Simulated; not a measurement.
### Question
MoN in space group P6_3mc (No. 186; Mo on 6c, Mo on 2a, N on 6c, N on 2b) is relaxed with PBE (plane waves, PAW). What lattice parameters of the conventional cell result?

### Answer
a = 5.750 Å, c = 5.655 Å.

### Question
Give the free coordinates with the occupied sites.

### Answer
In one choice of origin and axes:

| atom | site | symmetry | x | y | z |
|---|---|---|---|---|---|
| Mo | 6c | .m. | 0.5117 | 0.0233 | 0.4928 |
| Mo | 2a | 3m. | 0.0000 | 0.0000 | 0.4850 |
| N | 6c | .m. | 0.1665 | 0.3330 | 0.2475 |
| N | 2b | 3m. | 0.6667 | 0.3333 | 0.2211 |

### Question
Is it a metal or does it have a gap at this level?

### Answer
No gap at this level.

The workflow started from a Materials Project entry (that database holds measured and hypothetical structures alike); the Crystallography Open Database files this formula in space group No. 186, but the cells were not matched. Its standing as an ambient phase is unchecked. Symmetry was held in the PBE relaxation; its stability against distortions is not shown here. The run is not spin-polarised. Spin–orbit coupling is left out wherever it is not named.

Potentials: the earlier of the program's two PAW sets.
